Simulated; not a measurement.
## RaBr₂ in the MoSi2-type structure

Method: PBE, scalar-relativistic; no spin polarisation; PAW, 600 eV, Γ-centred 8×8×8 mesh, 0.05 eV Gaussian smearing. The datasets are the program's generated set soft_2.

```
Ra Br
1.0
    -2.22350    2.22350    5.33447
     2.22350   -2.22350    5.33447
     2.22350    2.22350   -5.33447
Ra Br
1 2
Cartesian
  0.0000 0.0000 0.0000
  0.0000 0.0000 3.6538
  0.0000 0.0000 7.0151
```

The start was a prototype's sites filled with these elements, not a measured cell.

Q: Which orbitals make up the states within about 0.6 eV of the valence edge?

A: Br 4p 99 % (shares among the projected shells); the gap is 2.84 eV. The projected shells catch only 1 % of the states at the conduction edge, which lie mostly on empty orbitals that aren't projected.

Density of states (tetrahedra, averaged over 0.3 eV; states/eV per cell of 3 atoms; energy in eV from the Fermi level; projections on Löwdin-orthogonalised atomic orbitals, summed over sites):

| E | total | Br 4p | Ra 7s | Br 4s | Ra 6p |
| --- | --- | --- | --- | --- | --- |
| -4.60 | 0.0 | 0.0 | 0.0 | 0.0 | 0.0 |
| -4.30 | 0.7 | 0.6 | 0.1 | 0.0 | 0.0 |
| -4.00 | 5.0 | 4.5 | 0.3 | 0.0 | 0.0 |
| -3.70 | 3.5 | 3.2 | 0.1 | 0.0 | 0.0 |
| -3.40 | 3.4 | 3.2 | 0.1 | 0.0 | 0.1 |
| -3.10 | 5.8 | 5.5 | 0.1 | 0.0 | 0.1 |
| -2.80 | 2.9 | 2.8 | 0.0 | 0.0 | 0.0 |
| -2.50 | 7.2 | 6.9 | 0.1 | 0.0 | 0.1 |
| -2.20 | 4.3 | 4.2 | 0.0 | 0.0 | 0.0 |
| -1.90 | 4.2 | 4.1 | 0.0 | 0.0 | 0.0 |
| -1.60 | 3.0 | 2.9 | 0.0 | 0.0 | 0.0 |
| -1.30 | 0.0 | 0.0 | 0.0 | 0.0 | 0.0 |
| -1.00 | 0.0 | 0.0 | 0.0 | 0.0 | 0.0 |
| -0.70 | 0.0 | 0.0 | 0.0 | 0.0 | 0.0 |
| -0.40 | 0.0 | 0.0 | 0.0 | 0.0 | 0.0 |
| -0.10 | 0.0 | 0.0 | 0.0 | 0.0 | 0.0 |
| 0.20 | 0.0 | 0.0 | 0.0 | 0.0 | 0.0 |
| 0.50 | 0.0 | 0.0 | 0.0 | 0.0 | 0.0 |
| 0.80 | 0.0 | 0.0 | 0.0 | 0.0 | 0.0 |
| 1.10 | 0.0 | 0.0 | 0.0 | 0.0 | 0.0 |
| 1.40 | 0.0 | 0.0 | 0.0 | 0.0 | 0.0 |
| 1.70 | 0.3 | 0.0 | 0.0 | 0.0 | 0.0 |
| 2.00 | 0.4 | 0.0 | 0.0 | 0.0 | 0.0 |
| 2.30 | 0.6 | 0.0 | 0.1 | 0.0 | 0.0 |
| 2.60 | 1.2 | 0.1 | 0.2 | 0.0 | 0.0 |
| 2.90 | 1.5 | 0.1 | 0.2 | 0.0 | 0.0 |
| 3.20 | 1.6 | 0.1 | 0.4 | 0.1 | 0.0 |
| 3.50 | 2.0 | 0.1 | 0.4 | 0.1 | 0.0 |
| 3.80 | 3.3 | 0.1 | 0.5 | 0.0 | 0.0 |
| 4.10 | 3.5 | 0.1 | 0.6 | 0.0 | 0.0 |
| 4.40 | 3.8 | 0.1 | 0.6 | 0.0 | 0.0 |
| 4.70 | 4.8 | 0.2 | 0.5 | 0.0 | 0.0 |
| 5.00 | 6.1 | 0.2 | 0.4 | 0.0 | 0.0 |
| 5.30 | 5.6 | 0.2 | 0.3 | 0.0 | 0.0 |
| 5.60 | 3.4 | 0.1 | 0.2 | 0.0 | 0.0 |
| 5.90 | 1.6 | 0.0 | 0.0 | 0.0 | 0.0 |

Formal charges Ra²⁺, Br⁻ balance and leave closed shells on every ion, so a band insulator is expected, and the gap is 2.84 eV.

Semilocal functionals underestimate band gaps, commonly by a third or more. Scalar-relativistic only: spin–orbit splittings of the heavy atoms' levels are missing.

A run of the PBE single point behind this (3 atoms in its input) needed 54 s of wall time on 2 threads of Intel Xeon Platinum 8259CL (Skylake/Cascade Lake). Command: `dft run input.yaml --threads 2 --pin off --max-ram 3072MiB --backend cpu --events-out ev --progress --plain --runs-dir out`. The host was shared with other jobs. The program was a development build.
